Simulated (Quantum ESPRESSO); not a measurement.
Field gradients of K2GeF6 from the PAW reconstruction of the field gradient on a scalar-relativistic PBE ground state (a modified build of Quantum ESPRESSO, JTH datasets). The input of pw.x:

```
&CONTROL
  calculation = 'scf'
  prefix = 'x'
  pseudo_dir = './pseudo'
  outdir = './out'
  tprnfor = .true.
/
&SYSTEM
  ibrav = 0
  nat = 9
  ntyp = 3
  ecutwfc = 45
  ecutrho = 180
  occupations = 'fixed'
  nbnd = 41
/
&ELECTRONS
  conv_thr = 1e-11
/
ATOMIC_SPECIES
K 39.098 K.GGA_PBE-JTH.UPF
Ge 72.630 Ge.GGA_PBE-JTH.UPF
F 18.998 F.GGA_PBE-JTH.UPF
CELL_PARAMETERS angstrom
    5.605790195600     0.000000000000     0.000000000000
   -2.802895097800     4.854756717675     0.000000000000
    0.000000000000     0.000000000000     4.607660000000
ATOMIC_POSITIONS crystal
K      0.333333000000     0.666667000000     0.692438803905
K      0.666666333333     0.333333666667     0.307561196095
Ge    -0.000000333333     0.000000333333     0.000000000000
F      0.845379666667     0.154620333333     0.780060000000
F      0.154619666667     0.845380333333     0.219940000000
F      0.845379666667     0.690760333333     0.780060000000
F      0.154619666667     0.309240333333     0.219940000000
F      0.309239666667     0.154620333333     0.780060000000
F      0.690759666667     0.845380333333     0.219940000000
K_POINTS automatic
5 5 5 0 0 0
```
The cell was made here from a computed Materials Project entry: K1 and its equivalents moved by 0.04 Å along (0.00, 0.00, -1.00), space group kept. The parent is K2GeF6 in P-3m1; whether this form has been observed was not checked. Stability against distortions was not tested.

Vzz is the sum of three terms, each taken along its main axis: the smooth valence density, the ions (nucleus and frozen core) with the augmentation charges of all other spheres, and the all-electron minus smooth density in the atom's own sphere. The split hangs on the datasets.  Cores are frozen. Against all-electron runs on small test molecules, this scheme's |Vzz| missed by +10 % on K, −6 to +4 % (−29 % in KF) on F. Ge had no test against all-electron runs.

```json
[
 {"site": "K (atoms 1, 2)", "smooth valence density": "0.040", "ions and other spheres": "-0.039", "own sphere": "(withheld)", "Vzz (a.u.)": "(withheld)"},
 {"site": "Ge (atom 3)", "smooth valence density": "0.048", "ions and other spheres": "-0.044", "own sphere": "(withheld)", "Vzz (a.u.)": "(withheld)"},
 {"site": "F (atoms 4, 5, 6, 7, 8, 9)", "smooth valence density": "-0.074", "ions and other spheres": "0.323", "own sphere": "(withheld)", "Vzz (a.u.)": "(withheld)"}
]
```

**Question.** Some entries are withheld; supply them.

**Answer.** 
- K (atoms 1, 2), own sphere: 0.026
- K (atoms 1, 2), Vzz (a.u.): 0.027
- Ge (atom 3), own sphere: 0.103
- Ge (atom 3), Vzz (a.u.): 0.106
- F (atoms 4, 5, 6, 7, 8, 9), own sphere: 1.163
- F (atoms 4, 5, 6, 7, 8, 9), Vzz (a.u.): 1.412
